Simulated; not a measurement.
**Question.** Ce (fcc (Cu type), Fm-3m) is relaxed with plane-wave PAW PBE. What lattice parameters of the conventional cell result?

**Answer.** a = 4.731 Å.

Its a lies over 2 % below tabulated measurements, which for a 4f metal can also mean another valence state (as α- against γ-cerium).

Symmetry was held in the PBE relaxation. The workflow began spin-polarised and lost its moments. The volume lies over 15 % below that of the usual cell of this phase: another minimum, or an error of the functional. The 4f shell is in the valence. No Hubbard U is applied. Spin–orbit coupling is left out wherever it is not named.

Potentials: the earlier of the program's two PAW sets.
